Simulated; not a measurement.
EuGe$_{2}$Ru$_{2}$:
```
EuGe2Ru2
1.0
   -2.14120     2.14120     5.04724
    2.14120    -2.14120     5.04724
    2.14120     2.14120    -5.04724
Eu Ge Ru
1 2 2
Cartesian
  0.00000   0.00000   0.00000
  0.00000   0.00000   6.42704
  0.00000   0.00000   3.66745
  2.14120   0.00000   2.52362
  0.00000   2.14120   2.52362
```
The run started spin-polarised and ended ferromagnetic.

Relaxed with r²SCAN.

Task: Which orbitals make up the states near the Fermi level in r²SCAN in a plane-wave PAW code?

Result: Within 0.5 eV of the Fermi level: Eu 4f 71 %, Ru 4d 18 %. Projections are on Löwdin-orthogonalised atomic valence shells; empty p or d shells of many metals are not among them.

Task: Tabulate the density of states.

Result: States/eV per cell of 5 atoms, in 0.25 eV bins, energy from the Fermi level.

```csv
E (eV),total,Ru 4d,Ge 4p,Eu 4f
-7.85,0.11,0.02,0.01,0.00
-7.60,0.00,0.00,0.00,0.00
-7.35,0.00,0.00,0.00,0.00
-7.10,0.00,0.00,0.00,0.00
-6.85,0.00,0.00,0.00,0.00
-6.60,0.00,0.00,0.00,0.00
-6.35,0.00,0.00,0.00,0.00
-6.10,0.00,0.00,0.00,0.00
-5.85,0.00,0.00,0.00,0.00
-5.60,0.00,0.00,0.00,0.00
-5.35,0.12,0.04,0.05,0.00
-5.10,1.68,0.61,0.71,0.00
-4.85,3.28,1.17,1.38,0.01
-4.60,2.97,1.02,1.28,0.01
-4.35,2.39,0.89,1.00,0.01
-4.10,3.30,1.55,1.24,0.01
-3.85,3.43,1.91,1.15,0.01
-3.60,4.38,2.35,1.58,0.02
-3.35,3.08,1.67,1.05,0.01
-3.10,5.82,3.36,1.77,0.04
-2.85,7.71,4.76,2.17,0.06
-2.60,6.07,3.95,1.37,0.05
-2.35,4.26,2.79,0.90,0.05
-2.10,3.02,2.08,0.60,0.04
-1.85,4.88,3.63,0.70,0.05
-1.60,5.08,3.70,0.70,0.09
-1.35,6.41,5.10,0.53,0.15
-1.10,6.59,5.31,0.45,0.29
-0.85,5.84,4.40,0.46,0.54
-0.60,8.56,4.09,0.35,3.73
-0.35,20.47,1.95,0.44,17.51
-0.10,6.95,1.72,0.32,4.41
0.15,2.95,1.26,0.47,0.56
0.40,1.89,0.85,0.36,0.16
0.65,1.65,0.65,0.31,0.09
0.90,1.53,0.59,0.30,0.06
1.15,1.67,0.60,0.31,0.04
1.40,2.17,0.99,0.38,0.04
1.65,3.23,1.82,0.59,0.03
1.90,5.07,2.89,0.92,0.03
2.15,2.92,1.27,0.60,0.03
2.40,2.07,0.73,0.45,0.03
2.65,1.76,0.53,0.39,0.03
2.90,1.51,0.40,0.33,0.03
3.15,1.25,0.29,0.27,0.03
3.40,2.12,0.37,0.52,0.03
3.65,2.61,0.39,0.66,0.06
3.90,2.47,0.32,0.55,0.07
4.15,2.35,0.26,0.42,0.10
4.40,2.47,0.24,0.37,0.12
4.65,2.85,0.25,0.41,0.13
```

Space group I4/mmm. The workflow started from a Materials Project entry (that database holds measured and hypothetical structures alike); the Crystallography Open Database copy checked does not list it. Its standing as an ambient phase is unchecked. Symmetry was held in the r²SCAN relaxation; its stability against distortions is not shown here. Magnetic state: ferromagnetic, not a proven ground state. The 2 collinear starts were this order and the same order with all spins reversed, which are equivalent; with one Eu per cell, no antiferromagnetic order of the Eu moments was tried. Caveat: open 4f shells can settle in a state that is not the lowest. No Hubbard U is applied. Scalar-relativistic: spin–orbit coupling is off unless named, which matters more the heavier the elements.

Potentials: the later of the program's two PAW sets.
